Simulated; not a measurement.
LiNbO3:
```
CELL_PARAMETERS angstrom
      2.60452     1.50372     4.73920
     -2.60452     1.50372     4.73920
      0.00000    -3.00744     4.73920
ATOMIC_POSITIONS crystal
  Li 0.35678 0.35678 0.35678
  Li 0.64322 0.64322 0.64322
  Nb 0.14378 0.14378 0.14378
  Nb 0.85622 0.85622 0.85622
  O  0.21555 0.56173 0.95601
  O  0.78445 0.43827 0.04399
  O  0.56173 0.95601 0.21555
  O  0.43827 0.04399 0.78445
  O  0.95601 0.21555 0.56173
  O  0.04399 0.78445 0.43827
```

Relaxed with r²SCAN. Special points in fractions of this cell's reciprocal vectors: Γ (0.000, 0.000, 0.000); T (0.500, 0.500, 0.500); H2 (0.766, 0.234, 0.500); H0 (0.500, -0.234, 0.234); L (0.500, 0.000, 0.000); S0 (0.367, -0.367, 0.000); S2 (0.633, 0.000, 0.367); F (0.500, 0.000, 0.500).

Problem. List the band energies nearest the valence-band maximum at these points for DFT-r²SCAN with PAW potentials.

Solution. In eV from the valence-band maximum; about four levels below and three above (degenerate sets whole), none deeper than 8.9 eV; points with the same levels are listed once.

| k | below | above |
|---|---|---|
| Γ | -0.50 -0.35 -0.23 -0.23 | 4.87 5.16 5.35 5.35 |
| T | -0.36 -0.36 -0.33 -0.33 | 4.80 5.36 5.36 |
| H2 | -0.52 -0.39 -0.36 -0.23 | 4.52 4.80 5.07 |
| L | -0.39 -0.24 -0.19 -0.14 | 4.46 4.56 5.21 |
| S0 | -0.50 -0.39 -0.32 -0.27 | 4.49 4.79 5.02 |
| F | -0.45 -0.31 -0.20 -0.07 | 4.43 4.91 5.22 |

Space group R-3. The first step of the workflow began from a Materials Project structure, measured or hypothetical; the Crystallography Open Database files this formula in space group No. 148, but the cells were not matched. It is not the phase usual at ambient conditions (space group No. 161). The cell was relaxed with r²SCAN under the symmetry of its start; whether a distortion lowers the energy is not shown. No spin polarisation was allowed. Scalar-relativistic: spin–orbit coupling is off unless named, which matters more the heavier the elements.

Potentials: the later of the program's two PAW sets.
